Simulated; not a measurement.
RbLaS2 in space group R-3m (No. 166; Rb on 3a, La on 3b, S on 6c) under volume change, r²SCAN in a plane-wave PAW code, shape and atoms relaxed at each volume.

```
V (Å³/atom)  E − E(relaxed) (meV/atom)  P (GPa)  gap on the k-mesh (eV)
-----------  -------------------------  -------  ----------------------
28.117                               …        …                       …
29.044                            15.4     2.84                    2.90
29.971                             3.6     1.29                    2.96
30.898                             0.0     0.00                    3.00
31.825                               …        …                       …
32.752                            12.3    -2.01                    3.07
33.679                            26.2    -2.79                    3.10
```

Task: Fill in the missing entries.

Result: 
- 31.825, E − E(relaxed) (meV/atom): 3.3
- 31.825, P (GPa): -1.10
- 31.825, gap on the k-mesh (eV): 3.04
- 28.117, E − E(relaxed) (meV/atom): 36.9
- 28.117, P (GPa): 4.65
- 28.117, gap on the k-mesh (eV): 2.85

Task: What does a third-order Birch–Murnaghan fit give for V₀, B₀ and B′?

Result: V₀ = 30.90 Å³/atom, B₀ = 39.6 GPa, B′ = 4.7.

Task: How does the gap respond to pressure near equilibrium?

Result: dE_g/d ln V ≈ 1.4 eV, so dE_g/dP = −(dE_g/d ln V)/B₀ ≈ -35 meV/GPa (for the gap sampled on this mesh).

The first step of the workflow began from a Materials Project structure, measured or hypothetical; the Crystallography Open Database files this formula in space group No. 166, but the cells were not matched. Whether it is the stable phase at ambient conditions was not checked. Symmetry was held in the r²SCAN relaxation; its stability against distortions is not shown here. Scalar-relativistic: spin–orbit coupling is off unless named, which matters more the heavier the elements.

Potentials: the later of the program's two PAW sets.
